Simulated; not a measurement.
GeMo$_{3}$:
```yaml
crystal:
  lattice:
    - [4.95898, 0.00000, 0.00000]
    - [0.00000, 4.95898, 0.00000]
    - [0.00000, 0.00000, 4.95898]
  atoms:
    - { symbol: Ge, position: [0.00000, 0.00000, 0.00000] }
    - { symbol: Ge, position: [0.50000, 0.50000, 0.50000] }
    - { symbol: Mo, position: [0.25000, 0.00000, 0.50000] }
    - { symbol: Mo, position: [0.75000, 0.00000, 0.50000] }
    - { symbol: Mo, position: [0.50000, 0.75000, 0.00000] }
    - { symbol: Mo, position: [0.50000, 0.25000, 0.00000] }
    - { symbol: Mo, position: [0.00000, 0.50000, 0.75000] }
    - { symbol: Mo, position: [0.00000, 0.50000, 0.25000] }
```

Relaxed with PBE. Special points in fractions of this cell's reciprocal vectors: Γ (0.000, 0.000, 0.000); X (0.000, 0.500, 0.000); M (0.500, 0.500, 0.000); R (0.500, 0.500, 0.500).

Problem. List the band energies nearest the Fermi level at these points for DFT-PBE with PAW potentials.

Solution. In eV from the Fermi level; about four levels below and three above (degenerate sets whole), none deeper than 8.9 eV; points with the same levels are listed once.

| k | below | above |
|---|---|---|
| Γ | -2.03 -2.03 -2.03 -1.53 -1.53 | 1.08 1.08 1.08 |
| X | -2.35 -2.35 -1.73 -1.73 | 0.17 0.17 0.86 0.86 |
| M | -0.81 -0.81 -0.64 -0.50 -0.21 | 0.12 0.90 1.06 1.06 |
| R | -1.23 -1.23 -1.23 -1.23 -1.23 -1.23 | 1.14 1.14 1.14 1.14 1.14 1.14 |

Space group Pm-3n (A15 (Cr3Si type)). The first step of the workflow began from a Materials Project structure, measured or hypothetical; the Crystallography Open Database copy checked does not list it. Its standing as an ambient phase is unchecked. Symmetry was held in the PBE relaxation; whether a distortion lowers the energy is not shown. The run is not spin-polarised. Scalar-relativistic: spin–orbit coupling is off unless named, which matters more the heavier the elements.

Potentials: the later of the program's two PAW sets.
